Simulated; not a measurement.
# AlO2: balancing the decomposition

The calculation used an electronic-structure code, DFT PBE, scalar-relativistic, plane waves, PAW. Settings: cutoff 420 eV, Γ-centred meshes spaced at most about 0.3 Å⁻¹, and about 0.25 Å⁻¹ or finer for metals (2π included), Gaussian smearing. Spin is collinear in cells that carry moments; the others ran without spin or lost their moments.

Formation energies are uncorrected and refer to the elements' standard structures at the same level (O₂ as a molecule).

All energies are static (0 K, no zero-point motion). The magnetic state reached may not be the lowest.

A trial structure of AlO2 (reached from: anti-cuprite type (Pn-3m); relaxed: space group Pn-3m (No. 224), a = 4.082 Å) has a formation energy of -1.902 eV/atom. At its composition the lowest mixture among the elements and 5 reference phases computed alike (known compounds that weren't computed, and may change it: AlO) consists of these:

```json
{"phase": "O2 (gas)", "source": "element", "ΔE_f (eV/atom)": "0.000"}
{"phase": "Al2O3 (R-3c)", "source": "COD", "ΔE_f (eV/atom)": "-2.978"}
```

Task: Write the balanced decomposition and find its energy per atom, per formula unit and per mole of formula units.

Result: Balancing Al and O gives 4 AlO2 → O2 + 2 Al2O3. The left side holds 12 atoms, and the products take 2/12 (O2) and 10/12 (Al2O3) of them. The mixture therefore lies at 2/12 × (0.000) + 10/12 × (-2.978) = -2.482 eV/atom. The reaction energy is -2.482 − (-1.902) = -0.580 eV/atom. Times 3 atoms that is -1.740 eV per AlO2, and times 96.485 it is -168 kJ per mole of AlO2. Decomposition is downhill, so the trial structure is unstable against this mixture. Entropy of the gas would favour the products further at finite temperature.
